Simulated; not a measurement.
Phonons of a relaxed structure of Ru by density-functional perturbation theory (low response-accuracy setting, no LO–TO term) at Γ and zone-boundary points with q components 0 or ½ of the primitive reciprocal vectors. Calculation: PBE (plane waves to 420 eV, PAW, scalar-relativistic). Γ-centred k-mesh 20×20×12, Fermi–Dirac smearing 0.05 eV. The values are rounded to 5 cm⁻¹; in metals and narrow-gap cells they move by 10 % and more with mesh and smearing.

```yaml
crystal:
  lattice:
    - [2.72216, 0.00000, 0.00000]
    - [-1.36108, 2.35746, 0.00000]
    - [0.00000, 0.00000, 4.29083]
  atoms:
    - { symbol: Ru, position: [0.33333, 0.66667, 0.75000] }
    - { symbol: Ru, position: [0.66667, 0.33333, 0.25000] }
```

Space group P6₃/mmc (No. 194), hcp (Mg type).

```
q            wavenumbers (cm⁻¹; i marks imaginary)
-----------  -------------------------------------
Γ                            0 (×3), 195 (×2), 250
M (½, 0, 0)           135, 170, 175, 205 (×2), 210
A (0, 0, ½)                     135 (×4), 210 (×2)
L (½, 0, ½)           155 (×2), 175 (×2), 245 (×2)
```

No instability shows at these points (nothing beyond 15i cm⁻¹, the threshold used here). Other wavevectors were not sampled, so this does not prove stability.

No spin polarisation in the result.
